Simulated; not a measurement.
InAg2 (cubic Laves (MgCu2 type), Fd-3m) at seven volumes, DFT-PBE with PAW potentials, scaled uniformly. One row is withheld.

| V (Å³/atom) | P (GPa) |
|---|---|
| 18.985 | 7.86 |
| 19.611 | ? |
| 20.237 | 2.12 |
| 20.863 | 0.00 |
| 21.489 | -1.73 |
| 22.114 | -3.14 |
| 22.740 | -4.30 |

### Question
Fit the shown pressures and predict the withheld one.

### Answer
Third-order Birch–Murnaghan: P = (3/2)B₀(x^(7/2) − x^(5/2))[1 + (3/4)(B′ − 4)(x − 1)] with x = (V₀/V)^(2/3). Least squares on the six rows gives V₀ = 20.864 Å³/atom, B₀ = 63.75 GPa, B′ = 5.68. At V = 19.611, x = 1.0422 and P = 4.71 GPa. The run itself gave 4.71 GPa.

The cell is a constructed one: a structure type filled with these elements; neither database checked (COD, Materials Project) lists it. Whether it is the stable phase at ambient conditions was not checked. The PBE relaxation kept the symmetry of its start; its stability against distortions is not shown here. The run is not spin-polarised.

Potentials: the earlier of the program's two PAW sets.
